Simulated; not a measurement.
Input file for the program:

Input:
```yaml
crystal:
  lattice:
    - [-2.1101795424, 2.1101795424, 5.0764445083]
    - [2.1101795424, -2.1101795424, 5.0764445083]
    - [2.1101795424, 2.1101795424, -5.0764445083]
  atoms:
    - { symbol: La, position: [0.0, 0.0, 0.0] }
    - { symbol: Cu, position: [0.25, 0.75, 0.5] }
    - { symbol: Cu, position: [0.75, 0.25, 0.5] }
    - { symbol: Ge, position: [0.6255137686, 0.6255137686, 0.0] }
    - { symbol: Ge, position: [0.3744862314, 0.3744862314, 0.0] }
kpoints:
  mp_grid: { grid: [14, 14, 14] }
  band_path:
    path:
      - [[0.0, 0.0, 0.0], [0.0, 0.0, 0.5], [0.25, 0.25, 0.25], [0.0, 0.5, 0.0], [0.0, 0.0, 0.0], [0.5, 0.5, -0.5], [0.2931975921, 0.7068024079, -0.2931975921]]  # Γ-X-P-N-Γ-M-S
      - [[-0.2931975921, 0.2931975921, 0.2931975921], [0.0, 0.0, 0.0]]  # S_0-Γ
      - [[0.0, 0.0, 0.5], [-0.0863951842, 0.0863951842, 0.5]]  # X-R
      - [[0.5, 0.5, -0.0863951842], [0.5, 0.5, -0.5]]  # G-M
    npoints: 12
hamiltonian:
  xc: r2scan
  pseudopotentials: { kind: paw }
scf:
  n_extra_bands: 10
  convergence: { dr2_threshold: 0.0000000001 }
  occupations: { method: gaussian, width: 0.05 }
checkpoint: { write: metal.run }
output:
  forces: true
  stress: true
  eigenvalues: true
  cutoff_correction: 700 eV
  dos:
    e_range: [-15.0, 12.0]
    de: 0.05
    nscf_kmesh: { grid: [21, 21, 21] }
    projected: { site_lists: { cell: [Cu, Ge, La] } }
```

Output (shortened):

```
La: projections on atomic orbitals take those of the free atom [Kr 4d10] 4f0 5s2 5p6 5d1 6s2, of charge +0.00 (hamiltonian.pseudopotentials.projection_atoms) …
Pseudopotential: La, paw, valence charge 11
Pseudopotential: Cu, paw, valence charge 19
Pseudopotential: Ge, paw, valence charge 14
Functional definition: r2SCAN
Crystal: 5 atoms, lattice volume = 90.419 Å³
Basis set: ecut = 500 eV, 2323 PW (Γ), exchange–correlation on 180×180×180 points (64 copies of the dense FFT grid, shifted against one another)
Bands: 49, of which v1, the nominal top of the filled ones, is band 39 counted from 1 (38 counted from 0)
Symmetry: 16 space group operations
Space group: I4/mmm (ITA 139), of the structure as read, at distance tolerance 4.5e-5 Å
k-points: 244 of 2744
SCF iter   1: F=—  HF=-28135.981919 eV  |F-HF|=—  |Δ(HF+E_count)|=         —  Δρ=2.75e-2  dr2=5.73e-1  dr2_τ=9.08e-3  ethr=1.77e-3  ⟨swp⟩=6.0  Hψ=39747  notcnv=0  defer=45
preconditioner: auto → Kerker (q_TF=auto, 2.656 Å⁻¹)
SCF iter   2: F=—  HF=-28136.028724 eV  |F-HF|=—  |Δ(HF+E_count)|=   4.68e-2  Δρ=1.71e-2  dr2=1.52e-1  dr2_τ=3.31e-3  ethr=7.44e-4  ⟨swp⟩=2.7  Hψ=20340  notcnv=0  defer=674
SCF iter   3: F=—  HF=-28135.981991 eV  |F-HF|=—  |Δ(HF+E_count)|=   4.67e-2  Δρ=7.70e-3  dr2=8.40e-2  dr2_τ=2.75e-4  ethr=1.98e-4  ⟨swp⟩=2.0  Hψ=22478  notcnv=0  defer=674
SCF iter   4: F=—  HF=-28135.967735 eV  |F-HF|=—  |Δ(HF+E_count)|=   1.43e-2  Δρ=1.79e-3  dr2=8.35e-3  dr2_τ=8.32e-5  ethr=1.09e-4  ⟨swp⟩=2.2  Hψ=15968  notcnv=0  defer=624
SCF iter   5: F=—  HF=-28135.967243 eV  |F-HF|=—  |Δ(HF+E_count)|=   4.92e-4  Δρ=1.42e-3  dr2=1.93e-3  dr2_τ=1.28e-5  ethr=1.08e-5  ⟨swp⟩=2.3  Hψ=17845  notcnv=0  defer=624
SCF iter   6: F=—  HF=-28135.967308 eV  |F-HF|=—  |Δ(HF+E_count)|=   6.49e-5  Δρ=4.56e-4  dr2=4.31e-4  dr2_τ=9.42e-7  ethr=2.51e-6  ⟨swp⟩=2.0  Hψ=17007  notcnv=0  defer=624
SCF iter   7: F=—  HF=-28135.967281 eV  |F-HF|=—  |Δ(HF+E_count)|=   2.65e-5  Δρ=2.31e-4  dr2=3.31e-5  dr2_τ=2.12e-7  ethr=5.59e-7  ⟨swp⟩=2.0  Hψ=16143  notcnv=0  defer=624
SCF iter   8: F=—  HF=-28135.967290 eV  |F-HF|=—  |Δ(HF+E_count)|=   8.76e-6  Δρ=7.33e-5  dr2=1.21e-5  dr2_τ=1.07e-7  ethr=4.30e-8  ⟨swp⟩=2.0  Hψ=16758  notcnv=0  defer=624
SCF iter  14: F=-28135.967237 eV  HF=-28135.967237 eV  |F-HF|=3.64e-12  |Δ(HF+E_count)|=  3.64e-12  Δρ=1.31e-7  dr2=2.00e-11  dr2_τ=2.50e-13  ethr=1.00e-12  ⟨swp⟩=9.1  Hψ=47230  notcnv=0
SCF 1 converged in 14 iterations: F = -28135.967237 eV  dr2 = 2.00e-11
NSCF: frozen V_eff on 112 k-points
NSCF: frozen V_eff on 726 k-points
WARN: pass on a band path, mesh or list of k-points …
SCF converged after 14 iterations
Free energy (F): -28135.967237 eV
Harris-Foulkes:  -28135.967237 eV  (|F-HF|=3.64e-12)
Internal energy: -28135.965064 eV  (E = F + TS)
E sigma→0 (E₀):  -28135.966150 eV
Entropy (-TS):   -0.002173 eV (-0.435 meV/atom)
Estimated correction to a cutoff of 700 eV: -0.006861 eV
Fermi energy:    13.525917 eV
--- Per-component energies (eV) ---
  E_band       = -1092.635651
  E_kinetic    = 1015.376123
  E_local      = -15460.168566  (includes V_loc(G=0)·N_el)
  E_nonlocal   = 1724.387173
  E_hartree    = 6919.668126
  E_xc         = -439.992963
  E_vxc        = -548.552366  (∫ρ·V_xc dr)
  E_paw        = -12862.380857  (= ΣΔE_a)
  E_vpaw       = -1696.971670  (= ΣTr[D̂ρ^β])
  E_aug_tail   = 0.000342  (compensation charges beyond the density's cutoff)
  E_vtau       = 33.957527  (kinetic-family band-sum trace: ∫τ·v_τ [+ j·A + Jᵃ·Aᵃ] dr)
  E_ewald      = -9030.149206
  E_core_change = -2.705235  (= ΣΔE_core)
  E_smearing   = -0.002173  (= −TS)
  E_closure    =  0.000000  (closes the sum)
  Σ components = -28135.967237   (vs F -28135.967237, Δ=0.00e0)
  [band-id]    e_kinetic+e_local+e_nonlocal+2·e_hartree+e_vxc+e_vpaw+e_augmentation_tail+e_vtau = -1092.635185   (vs E_band -1092.635651, Δ=4.66e-4)
--- Forces (eV/Å), atoms counted from 1 ---
  atom   1  La     0.00000000     0.00000000     0.00000000
  atom   2  Cu     0.00000000     0.00000000     0.00000000
  atom   3  Cu     0.00000000     0.00000000     0.00000000
  atom   4  Ge     0.00000000     0.00000000     0.00046656
  atom   5  Ge     0.00000000     0.00000000    -0.00046656
  max |Σ_I F_I| component: 1.39e-17 eV/Å
--- Stress (GPa, compression-positive) ---
       -0.000496       0.000000       0.000000
        0.000000      -0.000496       0.000000
        0.000000       0.000000       0.001996
  P = ⅓ Tr σ = 0.0003 GPa (0.003 kbar)
--- Band table (eV; the first three rows and the last of 244) ---
  k-point 0: bands = ["-103.3280", "-103.3271", "-59.1625", "-59.1611", "-59.1441", "-59.1441", "-59.1361", "-59.1361", "-20.1240", "-11.4171", "-11.3467", "-11.3467", "-11.2782", "-11.2782", "-11.2742", "-11.2675", "-11.2654", "-11.2506", "-11.2394", …
  k-point 1: bands = ["-103.3280", "-103.3272", "-59.1625", "-59.1612", "-59.1441", "-59.1437", "-59.1365", "-59.1361", "-20.1220", "-11.4171", "-11.3469", "-11.3468", "-11.2784", "-11.2780", "-11.2740", "-11.2671", "-11.2656", "-11.2508", "-11.2391", …
  k-point 2: bands = ["-103.3279", "-103.3272", "-59.1624", "-59.1613", "-59.1442", "-59.1425", "-59.1377", "-59.1360", "-20.1165", "-11.4171", "-11.3475", "-11.3470", "-11.2788", "-11.2773", "-11.2733", "-11.2661", "-11.2659", "-11.2514", "-11.2382", …
  k-point 243: bands = ["-103.3280", "-103.3271", "-59.1625", "-59.1611", "-59.1441", "-59.1441", "-59.1361", "-59.1361", "-20.1227", "-11.4197", "-11.3521", "-11.3521", "-11.2776", "-11.2724", "-11.2724", "-11.2642", "-11.2604", "-11.2555", "-11.2353", …
```

Cost: about 8 core-minutes (a rough figure) on shared cores.

The first step of the workflow began from a Materials Project structure, measured or hypothetical; the Crystallography Open Database copy checked does not list it. Its standing as an ambient phase is unchecked. Symmetry was held in the r²SCAN relaxation; whether a distortion lowers the energy is not shown. No spin polarisation was allowed. Scalar-relativistic: spin–orbit coupling is off unless named, which matters more the heavier the elements.

Potentials: the later of the program's two PAW sets.

The program is a plane-wave DFT code.
